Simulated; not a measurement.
One crystal and one scan (scan of one atom of the cell) at two levels, r2SCAN+rVV10 (plane waves to 500 eV, PAW, scalar-relativistic) and PBE-D3(BJ) (plane waves to 420 eV, PAW, scalar-relativistic), each from its own relaxed cell and on its own mesh. The cell shown is that of r2SCAN+rVV10.

Relaxed ZrS2 (CdI2 type):

```
ZrS2
1.0
    3.67430     0.00000     0.00000
   -1.83715     3.18204     0.00000
    0.00000     0.00000     5.86030
Zr S
1 2
Cartesian
  0.00000   0.00000   0.00000
  0.00000   2.12136   1.44251
  1.83715   1.06068   4.41778
```

Scan: atom 3 (S, nearest neighbour Zr at 2.565 Å; its periodic images, 3.7 Å or more away, move with it) is displaced along Cartesian z, direction (0.000, 0.000, 1.000) in Cartesian axes, by s. The other atoms stay.

E stands for the smeared free energy. ZrS2 is run without spin polarisation. ZrS2 was relaxed with its symmetry unable to fall. As the smearing reaches across the gap at some points, energies and forces of such displacements shift with the k mesh and the smearing. Percentages come from the unrounded values. Both scans cover s from -0.770 to 0.770 Å.

Results of r2SCAN+rVV10:

| Quantity | Result |
|---|---|
| Lattice constant a (Å) | 3.674 |
| Lattice constant c (Å) | 5.860 |
| Relaxed volume (Å³/atom) | 22.84 |
| Energy at s = 0.770 Å (meV/cell) | 2931 |
| Force along the line at s = -0.770 Å (eV/Å) | 4.726 |
| Force constant k = d²E/ds² at s = 0 (finite differences) (eV/Å²) | 9.87 |
| Symmetry of the curve | not even: the positive side lies higher at ±0.770 Å |
| Shape of the curve | a single well with its minimum at or next to zero displacement |

What does PBE-D3(BJ) give for the same quantities?


```tsv
quantity	PBE-D3(BJ)	r2SCAN+rVV10 − PBE-D3(BJ)
Lattice constant a (Å)	3.635	+0.039 (+1.1 %)
Lattice constant c (Å)	5.720	+0.140 (+2.5 %)
Relaxed volume (Å³/atom)	21.81	+1.03 (+4.7 %)
Energy at s = 0.770 Å (meV/cell)	2938	-7 (-0.2 %)
Force along the line at s = -0.770 Å (eV/Å)	4.537	+0.189 (+4.2 %)
Force constant k = d²E/ds² at s = 0 (finite differences) (eV/Å²)	9.71	+0.16 (+1.7 %)
```

r2SCAN+rVV10 gives the higher value for: lattice constant a; lattice constant c; relaxed volume; force along the line at s = -0.770 Å; force constant k = d²E/ds² at s = 0. They agree on: energy at s = 0.770 Å (within 1.5 %). Both give the same symmetry of the curve: not even: the positive side lies higher at ±0.770 Å.

(A displaced cell: forces are minus the slopes of the energy, force constants its curvatures, and phonons follow from these.)
